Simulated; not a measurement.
Values for one crystal, relaxed and computed with an electronic-structure code at the r²SCAN level (PAW); other levels are named.

| Property | Result |
|---|---|
| Volume per atom | 11.62 Å³ |
| Band gap | 0.69 eV (indirect) |
| Formation energy from the elements (no fitted shifts) | -1.06 eV/atom |
| Electron effective mass | 0.35, 0.35, 0.45 mₑ (principal values) |
| Hole effective mass | 2.1, 2.9, 2.9 mₑ (principal values) |
| Valence-band maximum | at K |
| Bulk modulus (Birch–Murnaghan fit) | 144 GPa |

### Question
Pick the material that matches.
(A) HfO2, P4_2/nmc (Hf on 2a, O on 4d)
(B) Zn3InGaO6, R3m (Pearson symbol hR11)
(C) VBrO, Pmmn (V on 2a, Br on 2b, O on 2b)
(D) CoO, wurtzite

### Answer
D, CoO, wurtzite

Space group P6_3mc (wurtzite). The workflow started from a Materials Project entry (that database holds measured and hypothetical structures alike); the Crystallography Open Database copy checked does not list it. It is not the phase usual at ambient conditions (space group No. 225). The cell was relaxed with r²SCAN under the symmetry of its start, as lowered by the spin order; its stability against distortions is not shown here. Spin order of the final state: antiferromagnetic, chosen from 3 collinear starts compared on coarse meshes (ties went to the first, and starts can fall back to one state), not a proven ground state. Other orbital occupations within this spin state were not tried. No Hubbard U is applied. The references are the lowest solids computed at this level, not always the standard phases (solids in place of the gases).

Potentials: the later of the program's two PAW sets.
